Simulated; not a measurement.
**Question.** K2PdF6 in space group P-3m1 (No. 164; K on 2d, Pd on 1a, F on 6i) is relaxed with r²SCAN (plane waves, PAW). What lattice parameters of the conventional cell result?

**Answer.** a = 5.709 Å, c = 4.615 Å.

**Question.** Give the free coordinates with the occupied sites.

**Answer.** In one choice of origin and axes:

| atom | site | symmetry | x | y | z |
|---|---|---|---|---|---|
| K | 2d | 3m. | 0.6667 | 0.3333 | 0.2835 |
| Pd | 1a | -3m. | 0.0000 | 0.0000 | 0.0000 |
| F | 6i | .m. | 0.1627 | 0.3253 | 0.2264 |

**Question.** Is it a metal or does it have a gap at this level?

**Answer.** A gap of 2.61 eV.

The first step of the workflow began from a Materials Project structure, measured or hypothetical; the Crystallography Open Database files this formula in space group No. 164, but the cells were not matched. Its standing as an ambient phase is unchecked. The r²SCAN relaxation kept the symmetry of its start; its stability against distortions is not shown here. The run is not spin-polarised. Spin–orbit coupling is left out wherever it is not named.

Potentials: the later of the program's two PAW sets.
